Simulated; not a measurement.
TiPbO3:
```xyz
5
Lattice="3.9665 0.0000 0.0000 0.0000 3.9665 0.0000 0.0000 0.0000 3.9665" Properties=species:S:1:pos:R:3 pbc="T T T"
Pb     0.0000     0.0000     0.0000
Ti     1.9832     1.9832     1.9832
O      0.0000     1.9832     1.9832
O      1.9832     1.9832     0.0000
O      1.9832     0.0000     1.9832
```

Relaxed with PBE. Special points in fractions of this cell's reciprocal vectors: Γ (0.000, 0.000, 0.000); X (0.000, 0.500, 0.000); M (0.500, 0.500, 0.000); R (0.500, 0.500, 0.500).

Q: List the band energies nearest the valence-band maximum at these points for plane-wave PAW PBE.

A: In eV from the valence-band maximum; about four levels below and three above (degenerate sets whole), none deeper than 8.9 eV; points with the same levels are listed once.

| k | below | above |
|---|---|---|
| Γ | -1.43 -1.43 -1.43 -0.95 -0.95 -0.95 | 1.66 1.66 1.66 |
| X | -1.66 -0.93 -0.93 0.00 | 1.66 2.76 3.27 3.27 |
| M | -2.57 -2.57 -2.06 -1.52 -0.29 | 3.29 3.29 3.94 |
| R | -4.30 -4.30 -0.33 -0.33 -0.33 | 3.60 3.60 3.60 |

Space group Pm-3m (cubic perovskite). This is a known high-temperature phase of the composition, computed here at zero pressure and temperature. Symmetry was held in the PBE relaxation; whether a distortion lowers the energy is not shown. The run is not spin-polarised. The program gave a warning on the electronic state, which may not be the lowest. Spin–orbit coupling is left out wherever it is not named.

Potentials: the later of the program's two PAW sets.
